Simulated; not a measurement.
A scan (energy against volume; even scaling of the relaxed cell, symmetry kept) gave these values. All values below come from PBEsol (plane waves to 420 eV, PAW, scalar-relativistic).

| Property | Result |
|---|---|
| Bulk modulus B₀ (third-order Birch-Murnaghan fit) | 143 GPa |
| Pressure derivative B₀′ (fit) | 4.3 |
| Equilibrium volume of the fit | 11.90 Å³/atom |

Q: Of these crystals, all scanned alike, which one is it?
A. hypothetical Au (diamond)
B. YB₁₂ (space group Fm-3m)
C. hypothetical BAs (rock salt)

A: C, hypothetical BAs (rock salt). The others have, for the bulk modulus: YB12 224 GPa, Au 68.7 GPa

All were relaxed with their symmetry unable to fall. Au was placed on the diamond prototype; in this space group it isn't among the measured cells at hand, so it is a hypothetical phase, unless it forms under other conditions; the measured ambient cells at hand have space group No. 225. BAs was placed on the rocksalt prototype; in this space group it isn't among the measured cells at hand, so it is a hypothetical phase, unless it forms under other conditions; the measured ambient cells at hand have space group No. 216. Spin-orbit coupling is left out. YB12 is run without spin polarisation.

(A scan under strain: stresses follow from slopes of the energy per volume, elastic moduli from its curvatures.)
